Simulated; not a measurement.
CaB6:
```yaml
crystal:
  lattice:
    - [4.14788, 0.00000, 0.00000]
    - [0.00000, 4.14788, 0.00000]
    - [0.00000, 0.00000, 4.14788]
  atoms:
    - { symbol: Ca, position: [0.00000, 0.00000, 0.00000] }
    - { symbol: B, position: [0.20183, 0.50000, 0.50000] }
    - { symbol: B, position: [0.79817, 0.50000, 0.50000] }
    - { symbol: B, position: [0.50000, 0.20183, 0.50000] }
    - { symbol: B, position: [0.50000, 0.79817, 0.50000] }
    - { symbol: B, position: [0.50000, 0.50000, 0.20183] }
    - { symbol: B, position: [0.50000, 0.50000, 0.79817] }
```

Relaxed with plane-wave PAW PBE. Indices refer to the conventional cell of Pm-3m, a = 4.1479 Å, b = 4.1479 Å, c = 4.1479 Å, α = 90.00°, β = 90.00°, γ = 90.00°.

**Question.** Simulate the powder diffraction pattern (Ag Kα, λ = 0.560885 Å; lines above 1 %) up to 2θ = 30°.

**Answer.** Simulated powder pattern, Ag Kα, λ = 0.560885 Å (kinematic, ideal powder, no thermal factors, no anomalous dispersion; the 30 strongest lines at most, above 1 %, up to 2θ = 30°):

```tsv
2θ (°)	d (Å)	I/Imax (%)	hkl
7.75	4.148	4.9	(100)
10.97	2.933	100	(110)
13.45	2.395	50	(111)
15.54	2.074	28	(200)
17.39	1.855	43	(210)
19.07	1.693	7.9	(211)
22.05	1.466	5.5	(220)
23.41	1.383	41	(221)+(300)
24.69	1.312	28	(310)
25.92	1.251	9.0	(311)
28.22	1.150	3.3	(320)
29.31	1.109	10	(321)
```

Symmetry was held in the PBE relaxation.

Potentials: the later of the program's two PAW sets.
